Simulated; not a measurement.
The relaxed structure here is a generated cell of CdS: the first start was made by placing the elements on the sites of a structure type, and the end was not matched to a known phase here, so it may be hypothetical. Known forms of CdS include space group No. 186, 216.

A relaxed structure of CdS. All values below come from r2SCAN (plane waves to 500 eV, PAW, scalar-relativistic).

```xyz
4
Lattice="2.1285 1.2289 6.7111 -2.1285 1.2289 6.7111 0.0000 -2.4578 6.7111" Properties=species:S:1:pos:R:3 pbc="T T T"
Cd     0.0000     0.0000     5.9683
S      0.0000     0.0000    16.7154
S      0.0000     0.0000     3.4180
Cd     0.0000     0.0000    14.1650
```

Task: Find the space group and the Wyckoff positions (tolerance 0.01 Å).

Result: Space group R-3m, hexagonal axes (No. 166); a = 4.257 Å, b = 4.257 Å, c = 20.133 Å, α = 90.00°, β = 90.00°, γ = 120.00°

| atom | site | symmetry | x | y | z |
|---|---|---|---|---|---|
| Cd | 6c | 3m | 0.0000 | 0.0000 | 0.2964 |
| S | 6c | 3m | 0.0000 | 0.0000 | 0.1698 |

Task: Give the shortest distances between elements (the closest pairs, up to four, under 3.6 Å).

Result: S–S 2.46 Å; Cd–S 2.55 Å; Cd–Cd 2.87 Å.

Volume per atom: 26.33 Å³
Band gap: no gap (metallic)
Density of states at the Fermi level: about 0.61 states/eV/atom (0.05 eV Fermi–Dirac broadening, 13×13×13 k-mesh)

No spin polarisation in the result.

The run could not lose the symmetry of its start, so the end can be a saddle point.

It was reached from a disturbed copy of a F-43m (No. 216) cell (zinc blende type), against which it lies +1.16 eV/atom.
